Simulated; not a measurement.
A starting guess for SnPt:

```
CELL_PARAMETERS angstrom
      5.70486     0.00000     0.00000
     -2.85243     4.94056     0.00000
      0.00000     0.00000     4.60333
ATOMIC_POSITIONS crystal
  Pt 0.50000 0.00000 0.00000
  Pt 0.50000 0.50000 0.00000
  Pt 0.00000 0.50000 0.00000
  Sn 0.00000 0.00000 0.00000
  Sn 0.33333 0.66667 0.50000
  Sn 0.66667 0.33333 0.50000
```

What pressure does PBEsol in a plane-wave PAW code find here?

-5.3 GPa.

Cell and atoms are relaxed under the start's symmetry. What changes?

The volume shrinks by 4.5 % and the energy changes by -19 meV/atom; space group P6/mmm. Structure at the end of this first relaxation, on a coarse k-mesh:
```
CELL_PARAMETERS angstrom
      5.66288     0.00000     0.00000
     -2.83144     4.90419     0.00000
      0.00000     0.00000     4.46009
ATOMIC_POSITIONS crystal
  Pt 0.50000 0.00000 0.00000
  Pt 0.50000 0.50000 0.00000
  Pt 0.00000 0.50000 0.00000
  Sn 0.00000 0.00000 0.00000
  Sn 0.33333 0.66667 0.50000
  Sn 0.66667 0.33333 0.50000
```

The cell is a constructed one: a structure type filled with these elements; neither database checked (COD, Materials Project) lists it. COD files the formula under space group No. 194. Its standing as an ambient phase is unchecked. Symmetry was held in the PBEsol relaxation; whether a distortion lowers the energy is not shown. The run is not spin-polarised. Scalar-relativistic: spin–orbit coupling is off unless named, which matters more the heavier the elements.

Potentials: the earlier of the program's two PAW sets. The files were generated under PBE; for other functionals the program regenerates the frozen cores, and for LDA and PBEsol the local potential too.
